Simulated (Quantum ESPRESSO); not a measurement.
Electric field gradients in MgCl$_{2}$ (changed cell)

```yaml
crystal:
  lattice:
    - [1.81098, 1.04557, 6.11727]
    - [-1.81098, 1.04557, 6.11727]
    - [0.00000, -2.09114, 6.11727]
  atoms:
    - { symbol: Mg, position: [0.00000, 0.00000, 0.00000] }
    - { symbol: Cl, position: [0.25770, 0.25770, 0.25770] }
    - { symbol: Cl, position: [0.74230, 0.74230, 0.74230] }
```
The cell was made here from a computed Materials Project entry: strained by +1 % along the unique axis and by -0.5 % across it, atoms relaxed (PBE without dispersion, pw.x of a modified build of Quantum ESPRESSO, symmetry kept). The parent is MgCl2 in R-3m; whether this form has been observed was not checked. Stability against distortions was not tested.

Computed: field gradients by PBE PAW (JTH datasets; density from pw.x of Quantum ESPRESSO, gradients reconstructed from it by a script), 25 Ha, k-mesh 7×7×7 through Γ.

```json
[
 {"site": "Mg (atom 1)", "site symmetry": "-3m", "Vzz (a.u.)": "0.029", "η_Q": "0.00", "∣C_Q∣ (MHz)": "1.34 (²⁵Mg)"},
 {"site": "Cl (atoms 2, 3)", "site symmetry": "3m", "Vzz (a.u.)": "-0.183", "η_Q": "0.00", "∣C_Q∣ (MHz)": "3.51 (³⁵Cl)"}
]
```

Quadrupole moments taken as inputs (sizes, barn, from the tables of PySCF and pymatgen): ²⁵Mg 0.199, ³⁵Cl 0.0817.

Principal values are ordered |Vxx| ≤ |Vyy| ≤ |Vzz|, η = (Vxx − Vyy)/Vzz, and C_Q = eQVzz/h is given by its size. Cores are frozen. Against all-electron runs on small test molecules, this scheme's |Vzz| missed by −3 to −9 % on Cl. Mg had no test against all-electron runs. The structure is static (0 K, no zero-point motion).
